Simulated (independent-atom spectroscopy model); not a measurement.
# Data sheet for EuMg₂Bi₂ from an independent-atom model

Density 6.648 g/cm³ (from a cell in the Crystallography Open Database); formula mass 619 g/mol; mass fractions Eu 24.6 %, Mg 7.9 %, Bi 67.6 %.

**X-ray fluorescence.** Calculated with the Sherman equation for a thick sample under monochromatic light: primary fluorescence only, ideal detector. Only a fixed set of main lines is modelled (Kα, Kβ; from Sc Lℓ, Lη, Lα, Lβ1-4,6,15, Lγ1-3; from Gd Mα and Mβ, which are rough), and Siegbahn partners within 80 eV are merged at their weighted mean. Lines under 1 keV or 0.3 % are left out.

Conditions: 17.479 keV photons, incidence 45°, take-off 45° from the surface.

```
energy (keV)  assignment  relative intensity  depth (μm)
       2.422    Bi Mα1,2                 3.0        0.82
       2.525       Bi Mβ                 1.8        0.89
       5.843    Eu Lα1,2                 3.3         2.1
       6.438      Eu Lβ4                0.43         2.5
       6.457      Eu Lβ1                 2.4         2.5
       6.571      Eu Lβ3                0.64         2.6
       6.844   Eu Lβ2,15                0.74         2.8
       7.484      Eu Lγ1                0.47         2.8
       9.419       Bi Lℓ                 4.8         3.7
      10.731      Bi Lα2                11.2         4.6
      10.839      Bi Lα1               100.0         4.7
      11.712       Bi Lη                 1.9         5.2
      12.480      Bi Lβ6                 1.8         5.6
      12.691      Bi Lβ4                 6.3         5.7
      12.976   Bi Lβ2,15                27.2         5.9
      13.024      Bi Lβ1                80.1         5.9
      13.211      Bi Lβ3                 7.0         6.0
      15.248      Bi Lγ1                15.2         5.4
      15.582      Bi Lγ2                 1.6         5.6
      15.709      Bi Lγ3                 1.9         5.6
```

The depth is the 1/e sampling depth of each line in this geometry.

**X-ray optical constants.** Computed refractive index n = 1 − δ + iβ (Henke tables, independent atoms, no near-edge structure). The attenuation length counts photoabsorption alone, and no critical angle is given where β exceeds 0.3 δ.

```
hν (eV)          δ          β  attenuation length (μm)  critical angle (°)
    574  1.591e-03  1.088e-03                    0.158                   –
   1640  3.113e-04  1.202e-04                    0.501                   –
   1740  2.814e-04  9.907e-05                    0.572                   –
 2293.2  1.607e-04  4.031e-05                     1.07                1.03
   4790  4.615e-05  9.455e-06                     2.18               0.550
 5414.7  3.639e-05  6.172e-06                     2.95               0.489
   5680  3.310e-05  5.219e-06                     3.33               0.466
12398.4  6.931e-06  4.726e-07                     16.8               0.213
```

The total electron density is 1.64 per Å³.

**Photoelectron survey.** Simulated without chemical shifts from Dirac-Slater cross sections, dipole angular factors and TPP-2M paths; analyser transmission is flat. The TPP-2M gap parameter is set to 0, which shortens the paths if the solid is an insulator. Listed are full shells bound by more than 14 eV, with kinetic energy above 150 eV and area above 1 % of the strongest (a doublet is listed only if both partners pass the cuts on binding and kinetic energy, and then whole if its stronger partner passes 1 %); Auger lines and the 2s levels of N, O and F are left out, and shallow levels are bands in real solids.

Conditions: photon energy 1486.7 eV, 54.7° between source and analyser.

| binding energy (eV) | assignment | relative intensity |
| --- | --- | --- |
| 22.0 | Eu 5p | 3.0 |
| 23.8 | Bi 5d5/2 | 13.8 |
| 26.9 | Bi 5d3/2 | 9.7 |
| 32.0 | Eu 5s | 1.0 |
| 49.3 | Mg 2p | 2.6 |
| 88.6 | Mg 2s | 4.4 |
| 92.6 | Bi 5p3/2 | 10.7 |
| 119.0 | Bi 5p1/2 | 4.1 |
| 127.7 | Eu 4d5/2 | 21.0 |
| 133.0 | Eu 4d3/2 | 14.6 |
| 157.0 | Bi 4f7/2 | 100.0 |
| 159.3 | Bi 5s | 4.1 |
| 162.3 | Bi 4f5/2 | 78.3 |
| 257.0 | Eu 4p3/2 | 12.8 |
| 284.0 | Eu 4p1/2 | 5.9 |
| 360.0 | Eu 4s | 4.7 |
| 440.1 | Bi 4d5/2 | 81.7 |
| 464.0 | Bi 4d3/2 | 54.5 |
| 678.8 | Bi 4p3/2 | 32.9 |
| 805.2 | Bi 4p1/2 | 9.3 |
| 939.0 | Bi 4s | 7.6 |
| 1127.5 | Eu 3d5/2 | 60.1 |
| 1158.6 | Eu 3d3/2 | 39.3 |
| 1303.0 | Mg 1s | 21.5 |
